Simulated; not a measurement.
fluorite-structured CmCl2

Method: LDA, scalar-relativistic; collinear spin; PAW, 420 eV, 8×8×8 k-mesh, Gaussian smearing of 0.05 eV; PAW files: the program's generated set soft_2.

Space group Fm-3m (No. 225). a = 6.546 Å, b = 6.546 Å, c = 6.546 Å, α = 90.00°, β = 90.00°, γ = 90.00°
| atom | site | symmetry | x | y | z |
| --- | --- | --- | --- | --- | --- |
| Cm | 4a | m-3m | 0.0000 | 0.0000 | 0.0000 |
| Cl | 8c | -43m | 0.2500 | 0.7500 | 0.7500 |

This is a trial structure made by placing the elements on a prototype's sites, so it needn't be the stable form.

Magnetic state: ferromagnetic, site spin moments Cm 6.10 μB.

Task: Which orbitals carry the states at the Fermi level, and how many states are there?

Result: Within 0.1 eV of it: Cm 5f 81 %, Cm 6d 15 % (shares among the projected shells). The Fermi level sits on a steep edge: the density of states is 2.9, 3.2 and 6.5 states/eV per cell at −0.1, 0 and +0.1 eV.

Density of states (tetrahedra, averaged over 0.3 eV; states/eV per cell of 3 atoms; energy in eV from the Fermi level; projections on Löwdin-orthogonalised atomic orbitals, summed over sites):

| E | total | Cl 3p | Cm 5f up | Cm 5f down | Cm 6d up | Cm 6d down |
| --- | --- | --- | --- | --- | --- | --- |
| -7.60 | 6.3 | 5.1 | 0.0 | 0.0 | 0.5 | 0.4 |
| -7.30 | 4.6 | 3.8 | 0.0 | 0.0 | 0.2 | 0.3 |
| -7.00 | 2.9 | 2.4 | 0.0 | 0.0 | 0.1 | 0.2 |
| -6.70 | 2.2 | 1.9 | 0.1 | 0.0 | 0.1 | 0.1 |
| -6.40 | 3.3 | 2.9 | 0.1 | 0.0 | 0.1 | 0.1 |
| -6.10 | 3.7 | 3.2 | 0.1 | 0.0 | 0.1 | 0.1 |
| -5.80 | 4.5 | 4.0 | 0.2 | 0.0 | 0.1 | 0.1 |
| -5.50 | 6.0 | 5.4 | 0.2 | 0.1 | 0.1 | 0.1 |
| -5.20 | 0.6 | 0.5 | 0.0 | 0.0 | 0.0 | 0.0 |
| -4.90 | 0.0 | 0.0 | 0.0 | 0.0 | 0.0 | 0.0 |
| -4.60 | 0.0 | 0.0 | 0.0 | 0.0 | 0.0 | 0.0 |
| -4.30 | 0.0 | 0.0 | 0.0 | 0.0 | 0.0 | 0.0 |
| -4.00 | 0.0 | 0.0 | 0.0 | 0.0 | 0.0 | 0.0 |
| -3.70 | 0.0 | 0.0 | 0.0 | 0.0 | 0.0 | 0.0 |
| -3.40 | 0.0 | 0.0 | 0.0 | 0.0 | 0.0 | 0.0 |
| -3.10 | 5.2 | 0.0 | 5.1 | 0.0 | 0.0 | 0.0 |
| -2.80 | 14.2 | 0.3 | 13.8 | 0.0 | 0.1 | 0.0 |
| -2.50 | 4.0 | 0.4 | 3.5 | 0.0 | 0.0 | 0.0 |
| -2.20 | 0.0 | 0.0 | 0.0 | 0.0 | 0.0 | 0.0 |
| -1.90 | 0.0 | 0.0 | 0.0 | 0.0 | 0.0 | 0.0 |
| -1.60 | 0.0 | 0.0 | 0.0 | 0.0 | 0.0 | 0.0 |
| -1.30 | 0.0 | 0.0 | 0.0 | 0.0 | 0.0 | 0.0 |
| -1.00 | 0.0 | 0.0 | 0.0 | 0.0 | 0.0 | 0.0 |
| -0.70 | 0.0 | 0.0 | 0.0 | 0.0 | 0.0 | 0.0 |
| -0.40 | 0.2 | 0.0 | 0.0 | 0.0 | 0.1 | 0.0 |
| -0.10 | 3.6 | 0.1 | 0.0 | 2.4 | 0.2 | 0.5 |
| 0.20 | 11.7 | 0.1 | 0.0 | 10.1 | 0.7 | 0.3 |
| 0.50 | 11.4 | 0.3 | 0.0 | 8.9 | 1.6 | 0.1 |
| 0.80 | 1.8 | 0.1 | 0.0 | 0.4 | 0.9 | 0.3 |
| 1.10 | 2.6 | 0.1 | 0.0 | 0.3 | 1.2 | 0.7 |
| 1.40 | 2.7 | 0.1 | 0.0 | 0.3 | 0.6 | 1.3 |
| 1.70 | 1.8 | 0.1 | 0.0 | 0.0 | 0.4 | 0.8 |
| 2.00 | 3.5 | 0.1 | 0.0 | 0.1 | 1.4 | 0.9 |
| 2.30 | 1.8 | 0.1 | 0.0 | 0.0 | 0.7 | 0.5 |
| 2.60 | 2.3 | 0.2 | 0.0 | 0.0 | 0.7 | 0.7 |
| 2.90 | 3.6 | 0.3 | 0.0 | 0.0 | 1.0 | 1.1 |
| 3.20 | 2.9 | 0.4 | 0.0 | 0.0 | 1.0 | 0.7 |
| 3.50 | 2.8 | 0.4 | 0.0 | 0.0 | 0.5 | 0.7 |
| 3.80 | 3.6 | 0.5 | 0.0 | 0.0 | 0.7 | 1.0 |
| 4.10 | 3.0 | 0.4 | 0.0 | 0.0 | 0.3 | 0.8 |
| 4.40 | 2.4 | 0.3 | 0.0 | 0.0 | 0.2 | 0.6 |
| 4.70 | 2.0 | 0.2 | 0.0 | 0.0 | 0.1 | 0.5 |
| 5.00 | 1.8 | 0.2 | 0.0 | 0.0 | 0.2 | 0.2 |
| 5.30 | 1.4 | 0.1 | 0.0 | 0.0 | 0.1 | 0.1 |
| 5.60 | 1.6 | 0.1 | 0.0 | 0.0 | 0.1 | 0.2 |
| 5.90 | 1.4 | 0.1 | 0.0 | 0.0 | 0.1 | 0.2 |

Semilocal functionals without a Hubbard U often give a metal, as here, for f-electron compounds that are insulators. For elements this heavy, spin–orbit coupling would shift levels and gaps; it isn't included here. Site moments are of spin, integrated over atomic spheres. Only parallel moments were tried, so the real magnetic order may be another.

The open shells may stand above their lowest state.

Time and hardware: the run behind this (3 atoms in its input, 3 SCF iterations) took 13 s of wall time on 4 threads of Arm Neoverse N1, with a peak memory of 0.49 GiB. Command: `dft run input.yaml --threads 4 --pin off --max-ram 4096MiB --backend cpu --events-out ev --progress --plain --runs-dir out`. The host was shared, and the program was a development build.
